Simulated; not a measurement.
Au2Ir:
```
CELL_PARAMETERS angstrom
      4.57092     0.00000     0.00000
     -2.28546     3.95853     0.00000
      0.00000     0.00000    26.00000
ATOMIC_POSITIONS crystal
  Au 0.33333 0.66667 0.50000
  Au 0.66667 0.33333 0.50000
  Ir 0.00000 0.00000 0.50000
```
Free-standing layer in the xy plane with vacuum along z and no interaction between images.

Relaxed with r²SCAN+D4.

### Question
All from plane-wave PAW r²SCAN+D4, unless another level is named. Give the electronic character.

### Answer
metallic.

### Question
What about the work function?

### Answer
6.07 eV.

Space group P6/mmm. The layer was typed in or built on a layer type; whether it exists free-standing was not checked. It is flat by the symmetry kept. The cell was relaxed with r²SCAN+D4 under the symmetry of its start; whether a distortion lowers the energy is not shown. The run is not spin-polarised. The pairwise dispersion correction was not fitted to metals. Scalar-relativistic: spin–orbit coupling is off unless named, which matters more the heavier the elements.

Potentials: the later of the program's two PAW sets.
